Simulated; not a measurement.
Here is the system:

YRu₂Si₂ (space group I4/mmm)

Space group I4/mmm (No. 139); a = b = 4.178 Å, c = 9.594 Å, α = β = γ = 90.00°

```tsv
atom	site	symmetry	x	y	z
Y	2a	4/mmm	0.0000	0.0000	0.0000
Si	4e	4mm	0.0000	0.0000	0.3683
Ru	4d	-4m2	0.0000	0.5000	0.2500
```
(The calculation used a cell of 5 atoms; values per cell refer to that cell.)

This relaxed cell (volume V₀) is scaled evenly in all directions, its shape held. The atoms relax within the cell's symmetry.

Method: PBE (plane waves to 420 eV, PAW, scalar-relativistic). k mesh 16×16×16 (Γ-centred), Fermi-Dirac smearing 0.05 eV. Energies are smeared free energies. Stress and pressure are positive under compression. With the shape held, the modulus is that of even scaling; a crystal free to change shape is softer. YRu2Si2 is run without spin polarisation. YRu2Si2 was relaxed with its symmetry unable to fall. The zero of ΔE is the relaxed starting cell.

The scan covers V/V₀ from 0.940 to 1.060 in 11 points.

**Question.** What is the fitted pressure derivative B₀′?

**Answer.** 4.8.

**Question.** What bulk modulus at fixed cell shape B₀ follows from a third-order Birch-Murnaghan fit?

**Answer.** 151 GPa.

(A scan under strain: stresses follow from slopes of the energy per volume, elastic moduli from its curvatures.)
